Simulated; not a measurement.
RuRhN2: computed property card

RuRhN2:
```cif
data_N6Rh3Ru3
_chemical_formula_sum 'Ru3 Rh3 N6'
_space_group_name_H-M_alt 'R-3m :H'
_space_group_IT_number 166
_space_group_name_Hall '-R 3 2"'
_cell_length_a 2.80587
_cell_length_b 2.80587
_cell_length_c 19.24254
_cell_angle_alpha 90.000
_cell_angle_beta 90.000
_cell_angle_gamma 120.000
loop_
_atom_site_label
_atom_site_type_symbol
_atom_site_symmetry_multiplicity
_atom_site_Wyckoff_symbol
_atom_site_fract_x
_atom_site_fract_y
_atom_site_fract_z
_atom_site_occupancy
Ru1 Ru 3 b 0.00000 0.00000 0.50000 1
Rh1 Rh 3 a 0.00000 0.00000 0.00000 1
N1 N 6 c 0.00000 0.00000 0.10031 1
```
(The calculation used a cell of 4 atoms; values per cell refer to that cell.)

Space group R-3m (No. 166); conventional cell a = b = 2.806 Å, c = 19.243 Å, α = β = 90.00°, γ = 120.00°.

Method: the unnamed program at the PBE level (PAW). Geometry: relaxed at this level of theory. Other levels are named where they apply.

### Cell and energy

- Volume per atom = 10.93 Å³
- Density = 8.81 g/cm³
- Formation energy from the elements (no fitted shifts) = 0.48 eV/atom

### Electronic structure

- Electronic character = metallic (no gap)
- Density of states at the Fermi level = 1.1 states/eV per atom (mean over ±0.08 eV)

### Magnetism

* **Magnetic order**: non-magnetic (starting moments vanished)

The start of the workflow was typed in or built on a structure type; neither database checked (COD, Materials Project) lists it. Its standing as an ambient phase is unchecked. The cell was relaxed with PBE under the symmetry of its start; its stability against distortions is not shown here. The workflow began spin-polarised and lost its moments. Its formation energy is positive at this level, so the cell may be metastable or incomplete. The references are the lowest solids computed at this level, not always the standard phases (solids in place of the gases). Spin–orbit coupling is left out wherever it is not named.

Potentials: the earlier of the program's two PAW sets.
